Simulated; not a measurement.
GaCuBr4:
Space group P-42c (No. 112); a = b = 5.778 Å, c = 10.617 Å, α = β = γ = 90.00°

| atom | site | symmetry | x | y | z |
|---|---|---|---|---|---|
| Ga | 2d | 222. | 0.0000 | 0.5000 | 0.2500 |
| Cu | 2e | -4.. | 0.0000 | 0.0000 | 0.0000 |
| Br | 8n | 1 | 0.2397 | 0.2649 | 0.1240 |

Relaxed at zero pressure with r²SCAN (plane waves, PAW).

**Question.** The volume is raised by 6 % and shape and atoms relax at that volume. What pressure results, and how do the axes share the change?

**Answer.** -0.6 GPa; a 3.1 %, b 3.1 %, c -0.3 %; the energy rises by 3 meV/atom.

**Question.** The gap sampled on the k-mesh is 2.03 eV before. And after?

**Answer.** 2.00 eV.

**Question.** Give the new structure.

**Answer.** 
Space group P-42c (No. 112); a = b = 5.9575 Å, c = 10.5844 Å, α = β = γ = 90.00°

```csv
atom,site,symmetry,x,y,z
Ga,2d,222.,0.0000,0.5000,0.2500
Cu,2e,-4..,0.0000,0.0000,0.0000
Br,8n,1,0.2281,0.2680,0.1225
```

The phase is kept; no other phase was compared at this pressure.

The workflow started from a Materials Project entry (that database holds measured and hypothetical structures alike); the Crystallography Open Database copy checked does not list it. Its standing as an ambient phase is unchecked. The r²SCAN relaxation kept the symmetry of its start; whether a distortion lowers the energy is not shown. The run is not spin-polarised. Spin–orbit coupling is left out wherever it is not named.

Potentials: the later of the program's two PAW sets.
